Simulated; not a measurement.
A starting guess for Si2Ni:

```
CELL_PARAMETERS angstrom
      4.28252     0.00000     0.00000
     -2.14126     3.70877     0.00000
      0.00000     0.00000     4.63695
ATOMIC_POSITIONS crystal
  Ni 0.00000 0.00000 0.00000
  Si 0.33333 0.66667 0.50000
  Si 0.66667 0.33333 0.50000
```

Spin-polarised; directions of the starting spins, atom by atom: ↑ 0 0.

Task: What pressure does DFT-r²SCAN+D4 with PAW potentials find here?

Result: -14.8 GPa.

Task: Cell and atoms are relaxed under the start's symmetry. What changes?

Result: The volume shrinks by 48.4 % and the energy changes by -1054 meV/atom; space group P6/mmm. Structure at the end of this first relaxation, on a coarse k-mesh:
```
CELL_PARAMETERS angstrom
      4.21328     0.00000     0.00000
     -2.10664     3.64881     0.00000
      0.00000     0.00000     2.47065
ATOMIC_POSITIONS crystal
  Ni 0.00000 0.00000 0.00000
  Si 0.33333 0.66667 0.50000
  Si 0.66667 0.33333 0.50000
```

A made-up cell: these elements were put on the sites of a structure type; neither database checked (COD, Materials Project) lists it. It is not the phase usual at ambient conditions (space group No. 225). The cell was relaxed with r²SCAN+D4 under the symmetry of its start; its stability against distortions is not shown here. The run began with 2 μB on Ni and ended with a smaller total moment of about 0.57 μB per cell; this magnetic state is not proven to be the lowest. The cell computed holds one magnetic atom, so no antiferromagnetic order was within reach.

Potentials: the later of the program's two PAW sets.
